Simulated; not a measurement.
CsH:
```cif
data_HCs
_chemical_formula_sum 'Cs1 H1'
_space_group_name_H-M_alt 'P 1'
_space_group_IT_number 1
_cell_length_a 4.54905
_cell_length_b 4.54905
_cell_length_c 4.54905
_cell_angle_alpha 60.000
_cell_angle_beta 60.000
_cell_angle_gamma 60.000
loop_
_space_group_symop_operation_xyz
  'x, y, z'
loop_
_atom_site_label
_atom_site_type_symbol
_atom_site_fract_x
_atom_site_fract_y
_atom_site_fract_z
_atom_site_occupancy
Cs1 Cs 0.00000 0.00000 0.00000 1
H1 H 0.50000 0.50000 0.50000 1
```

Relaxed with PBE.

Problem. Which orbitals make up the states near the band edges in PBE (plane waves, PAW)?

Solution. Top 1 eV of the valence band: H 1s 80 %, Cs 6s 12 %. Bottom 1 eV of the conduction band: Cs 6s 54 %, outside the projected shells 40 %. Projections are on Löwdin-orthogonalised atomic valence shells; empty p or d shells of many metals are not among them.

Problem. Tabulate the density of states.

Solution. States/eV per cell of 2 atoms, in 0.25 eV bins, energy from the valence-band maximum.

| E (eV) | total | H 1s | Cs 6s | Cs 5p |
|---|---|---|---|---|
| -7.85 | 1.98 | 0.00 | 0.00 | 1.98 |
| -7.60 | 0.00 | 0.00 | 0.00 | 0.00 |
| -7.35 | 0.00 | 0.00 | 0.00 | 0.00 |
| -7.10 | 0.00 | 0.00 | 0.00 | 0.00 |
| -6.85 | 0.00 | 0.00 | 0.00 | 0.00 |
| -6.60 | 0.00 | 0.00 | 0.00 | 0.00 |
| -6.35 | 0.00 | 0.00 | 0.00 | 0.00 |
| -6.10 | 0.00 | 0.00 | 0.00 | 0.00 |
| -5.85 | 0.00 | 0.00 | 0.00 | 0.00 |
| -5.60 | 0.00 | 0.00 | 0.00 | 0.00 |
| -5.35 | 0.00 | 0.00 | 0.00 | 0.00 |
| -5.10 | 0.00 | 0.00 | 0.00 | 0.00 |
| -4.85 | 0.00 | 0.00 | 0.00 | 0.00 |
| -4.60 | 0.00 | 0.00 | 0.00 | 0.00 |
| -4.35 | 0.00 | 0.00 | 0.00 | 0.00 |
| -4.10 | 0.00 | 0.00 | 0.00 | 0.00 |
| -3.85 | 0.00 | 0.00 | 0.00 | 0.00 |
| -3.60 | 0.00 | 0.00 | 0.00 | 0.00 |
| -3.35 | 0.00 | 0.00 | 0.00 | 0.00 |
| -3.10 | 0.00 | 0.00 | 0.00 | 0.00 |
| -2.85 | 0.00 | 0.00 | 0.00 | 0.00 |
| -2.60 | 0.00 | 0.00 | 0.00 | 0.00 |
| -2.35 | 0.00 | 0.00 | 0.00 | 0.00 |
| -2.10 | 0.00 | 0.00 | 0.00 | 0.00 |
| -1.85 | 0.00 | 0.00 | 0.00 | 0.00 |
| -1.60 | 0.03 | 0.02 | 0.02 | 0.00 |
| -1.35 | 0.18 | 0.08 | 0.08 | 0.01 |
| -1.10 | 0.44 | 0.25 | 0.15 | 0.02 |
| -0.85 | 1.89 | 1.40 | 0.34 | 0.06 |
| -0.60 | 3.01 | 2.45 | 0.31 | 0.11 |
| -0.35 | 2.05 | 1.73 | 0.16 | 0.09 |
| -0.10 | 0.40 | 0.35 | 0.02 | 0.02 |
| 0.15 | 0.00 | 0.00 | 0.00 | 0.00 |
| 0.40 | 0.00 | 0.00 | 0.00 | 0.00 |
| 0.65 | 0.00 | 0.00 | 0.00 | 0.00 |
| 0.90 | 0.00 | 0.00 | 0.00 | 0.00 |
| 1.15 | 0.00 | 0.00 | 0.00 | 0.00 |
| 1.40 | 0.00 | 0.00 | 0.00 | 0.00 |
| 1.65 | 0.00 | 0.00 | 0.00 | 0.00 |
| 1.90 | 0.00 | 0.00 | 0.00 | 0.00 |
| 2.15 | 0.00 | 0.00 | 0.00 | 0.00 |
| 2.40 | 0.06 | 0.00 | 0.05 | 0.00 |
| 2.65 | 0.36 | 0.01 | 0.24 | 0.00 |
| 2.90 | 0.62 | 0.03 | 0.37 | 0.01 |
| 3.15 | 0.98 | 0.05 | 0.51 | 0.01 |
| 3.40 | 2.29 | 0.08 | 0.79 | 0.02 |
| 3.65 | 2.25 | 0.08 | 0.54 | 0.01 |
| 3.90 | 0.80 | 0.05 | 0.16 | 0.00 |
| 4.15 | 1.22 | 0.06 | 0.22 | 0.01 |
| 4.40 | 3.25 | 0.07 | 0.43 | 0.02 |
| 4.65 | 2.62 | 0.05 | 0.29 | 0.01 |
| 4.90 | 1.33 | 0.03 | 0.14 | 0.00 |
| 5.15 | 1.35 | 0.01 | 0.07 | 0.00 |
| 5.40 | 2.45 | 0.00 | 0.03 | 0.00 |
| 5.65 | 2.50 | 0.06 | 0.06 | 0.00 |
| 5.90 | 1.41 | 0.03 | 0.04 | 0.00 |
| 6.15 | 1.21 | 0.02 | 0.03 | 0.00 |
| 6.40 | 1.70 | 0.08 | 0.10 | 0.00 |
| 6.65 | 1.87 | 0.09 | 0.12 | 0.00 |
| 6.90 | 2.41 | 0.09 | 0.15 | 0.00 |
| 7.15 | 2.72 | 0.09 | 0.15 | 0.00 |

Space group Fm-3m (rock salt). The first step of the workflow began from a Materials Project structure, measured or hypothetical; the Crystallography Open Database files this formula in space group No. 225, but the cells were not matched. Whether it is the stable phase at ambient conditions was not checked. Symmetry was held in the PBE relaxation; its stability against distortions is not shown here. Spin–orbit coupling is left out wherever it is not named.

Potentials: the later of the program's two PAW sets.
